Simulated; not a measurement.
Nb$_{3}$Sn:
```
Nb3Sn
1.0
    5.25835     0.00000     0.00000
    0.00000     5.25835     0.00000
    0.00000     0.00000     5.25835
Nb Sn
6 2
Cartesian
  1.31459   0.00000   2.62917
  3.94376   0.00000   2.62917
  2.62917   3.94376   0.00000
  2.62917   1.31459   0.00000
  0.00000   2.62917   3.94376
  0.00000   2.62917   1.31459
  0.00000   0.00000   0.00000
  2.62917   2.62917   2.62917
```

This is the PBEsol-relaxed structure.

Q: All from PBEsol (plane waves, PAW), unless another level is named. Estimate the formation energy from the elements (no fitted shifts).

A: -213 meV/atom.

Q: Next, the density of states at the Fermi level?

A: 2.1 states/eV per atom (mean over ±0.08 eV).

Q: What about the gap with spin–orbit coupling?

A: none (metallic).

Space group Pm-3n (A15 (Cr3Si type)). The PBEsol relaxation kept the symmetry of its start; of distortions, only those at the zone centre were tested. The run is not spin-polarised. The references are the lowest solids computed at this level, not always the standard phases. Scalar-relativistic: spin–orbit coupling is off unless named, which matters more the heavier the elements.

Potentials: the earlier of the program's two PAW sets. The files were generated under PBE; for other functionals the program regenerates the frozen cores, and for LDA and PBEsol the local potential too.
